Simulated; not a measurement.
Relaxed Sn (beta-Sn type, space group I4_1/amd):

```
Sn
1.0
   -2.91651     2.91651     1.57919
    2.91651    -2.91651     1.57919
    2.91651     2.91651    -1.57919
Sn
2
Cartesian
  0.00000   2.91651   0.78960
  0.00000   0.00000   0.00000
```

Scan: atom 1 (Sn, nearest neighbour Sn at 3.022 Å; its periodic images, the nearest 3.16 Å away along z, move with it) is displaced along Cartesian z, direction (0.000, 0.000, 1.000) in Cartesian axes, by s. The other atoms stay.

The numbers are results of PBEsol (plane waves to 420 eV, PAW, scalar-relativistic), not measurements. k mesh 13×13×13 (Γ-centred), Fermi-Dirac smearing 0.05 eV. E stands for the smeared free energy. With partly filled bands, energies and forces of such displacements shift with the k mesh and the smearing. Sn was relaxed with its symmetry unable to fall. The zero of ΔE is the undisplaced structure. The last digit holds for this mesh only.

```
s (Å)   ΔE (meV/cell)
------  -------------
-0.600          46.42
-0.480          36.28
-0.360          23.34
-0.240          11.11
-0.120           2.85
0.000            0.00
0.120            2.85
0.240           11.11
0.360           23.34
0.480           36.28
0.600           46.42
```

What force constant k = d²E/ds² at s = 0 does the table give?

0.4 eV/Å². It is the second difference of the nearest points, corrected with the next pair.

With k = 0.40 eV/Å² from the forces, is the well harmonic out to s = 0.600 Å?

½ks² = 71.8 meV/cell against the computed 46.4 meV/cell, so the well is softer than harmonic there.

(For displaced atoms, the force is minus the slope of the energy, and its curvature is a force constant, which sets phonon frequencies.)
